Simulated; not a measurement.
Computed properties of MgIn2O4

MgIn$_{2}$O$_{4}$:
```cif
data_In2MgO4
_chemical_formula_sum 'In2 Mg1 O4'
_space_group_name_H-M_alt 'P 1'
_space_group_IT_number 1
_cell_length_a 6.05151
_cell_length_b 6.05151
_cell_length_c 6.05151
_cell_angle_alpha 132.883
_cell_angle_beta 132.883
_cell_angle_gamma 68.838
loop_
_space_group_symop_operation_xyz
  'x, y, z'
loop_
_atom_site_label
_atom_site_type_symbol
_atom_site_fract_x
_atom_site_fract_y
_atom_site_fract_z
_atom_site_occupancy
In1 In 0.50000 0.50000 0.00000 1
In2 In 0.25000 0.75000 0.50000 1
Mg1 Mg 0.00000 0.00000 0.00000 1
O1 O 0.32649 0.84338 0.94983 1
O2 O 0.89355 0.37666 0.05017 1
O3 O 0.15662 0.10645 0.48311 1
O4 O 0.62334 0.67351 0.51689 1
```

Space group I-4 (No. 82); conventional cell a = b = 4.8374 Å, c = 9.9841 Å, α = β = γ = 90.00°.

Method: plane-wave PAW PBE. Structure relaxed to zero pressure with the same functional. Other levels are named where they apply.

Cell and energy:

```
Property                                                       Value
-----------------------------------------------------  -------------
Volume per atom                                             16.69 Å³
Density                                                   4.52 g/cm³
Formation energy from the elements (no fitted shifts)  -1.65 eV/atom
```

Electronic structure:

```
Quantity                                                                  Result
----------------------------------------  --------------------------------------
Band gap                                                      1.38 eV (indirect)
Valence-band maximum                      on the X–P line, 4 % of the way from X
Conduction-band minimum                                                     at Γ
Smallest direct gap on the standard path                                 1.45 eV
Electron effective mass                                      0.30 mₑ (isotropic)
```

Mechanics:

```
Property                               Value
----------------------------------  --------
Bulk modulus (Birch–Murnaghan fit)  65.4 GPa
Pressure derivative B′                   1.8
```

The cell is a constructed one: a structure type filled with these elements; neither database checked (COD, Materials Project) lists it. Its standing as an ambient phase is unchecked. Symmetry was held in the PBE relaxation; whether a distortion lowers the energy is not shown. The references are the lowest solids computed at this level, not always the standard phases (solids in place of the gases). Spin–orbit coupling is left out wherever it is not named.

Potentials: the earlier of the program's two PAW sets.
